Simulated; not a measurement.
Each is relaxed and computed with PBEsol in a plane-wave PAW code. Which is the only metal?
(A) Ge3N4, P6_3/m (Ge on 6h, N on 6h, N on 2c)
(B) ZnCu2GeS4, I-4 (Pearson symbol tI16)
(C) HfGe2, Cmcm (Hf on 4c, Ge on 4c, Ge on 4c)
(D) Ag2S, Cmcm (Ag on 4b, Ag on 4c, S on 4c)

C, HfGe2, Cmcm (Hf on 4c, Ge on 4c, Ge on 4c). HfGe2: metal; Ge3N4: gap 2.09 eV (direct); Ag2S: gap 0.95 eV (direct); ZnCu2GeS4: gap 0.60 eV (direct). Standing as an ambient phase not checked: HfGe2, Cmcm (Hf on 4c, Ge on 4c, Ge on 4c); Ag2S, Cmcm (Ag on 4b, Ag on 4c, S on 4c). All cells were relaxed under the symmetry of their starts (and spin orders); stability against distortions was not tested throughout. Rows with no word on spin ran without spin polarisation. Spin–orbit coupling is left out wherever it is not named.

Potentials: the later of the program's two PAW sets.
